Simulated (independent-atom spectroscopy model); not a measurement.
# Photoelectron survey of CeO₂

Material: CeO₂, density 7.22 g/cm³ (nominal value). Simulated survey. Each area is atoms × Dirac-Hartree-Slater cross section × dipole angular factor (unpolarised light) × TPP-2M mean free path, with flat transmission and tabulated elemental binding energies, so there are no chemical shifts. The TPP-2M gap parameter is 3.2 eV. Listed are full shells bound by more than 14 eV, with kinetic energy above 150 eV and area above 1 % of the strongest (a doublet is listed only if both partners pass the cuts on binding and kinetic energy, and then whole if its stronger partner passes 1 %); Auger lines and the 2s levels of N, O and F are left out, and shallow levels are bands in real solids.

Conditions: photon energy 1253.6 eV, 60° between source and analyser.

| binding energy (eV) | assignment | relative intensity |
| --- | --- | --- |
| 17.0 | Ce 5p3/2 | 3.5 |
| 19.8 | Ce 5p1/2 | 1.7 |
| 37.8 | Ce 5s | 1.8 |
| 109.0 | Ce 4d | 51.7 |
| 206.5 | Ce 4p3/2 | 19.1 |
| 223.2 | Ce 4p1/2 | 8.9 |
| 291.0 | Ce 4s | 7.4 |
| 532.0 | O 1s | 33.9 |
| 883.8 | Ce 3d5/2 | 100.0 |
| 902.4 | Ce 3d3/2 | 66.2 |

Problem. How do the shares of the listed intensity compare with the atomic fractions?

Solution. Ce: 88.5 % of the intensity, 33.3 % of the atoms; O: 11.5 % of the intensity, 66.7 % of the atoms. Subshell cross sections and mean free paths differ from peak to peak.
